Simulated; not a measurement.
TlBr:
```
CELL_PARAMETERS angstrom
      3.99647     0.00000     0.00000
      0.00000     3.99647     0.00000
      0.00000     0.00000     3.99647
ATOMIC_POSITIONS crystal
  Tl 0.50000 0.50000 0.50000
  Br 0.00000 0.00000 0.00000
```

Relaxed with r²SCAN. Special points in fractions of this cell's reciprocal vectors: Γ (0.000, 0.000, 0.000); X (0.000, 0.500, 0.000); M (0.500, 0.500, 0.000); R (0.500, 0.500, 0.500).

**Question.** List the band energies nearest the valence-band maximum at these points for r²SCAN in a plane-wave PAW code.

**Answer.** In eV from the valence-band maximum; about four levels below and three above (degenerate sets whole), none deeper than 8.9 eV; points with the same levels are listed once.

```tsv
k	below	above
Γ	-4.55 -1.31 -1.31 -1.31	7.57 7.57 7.69 7.69 7.69
X	-5.51 -0.83 -0.83 0.00	2.33 6.23 6.23
M	-3.69 -2.90 -2.90 -0.75	5.26 5.26 7.84
R	-2.72 -1.94 -1.94 -1.94	2.56 2.56 2.56
```

Space group Pm-3m (CsCl type). The cell was relaxed with r²SCAN under the symmetry of its start. The volume moved by -35 % from the start of the relaxation. Spin–orbit coupling is left out wherever it is not named.

Potentials: the later of the program's two PAW sets.
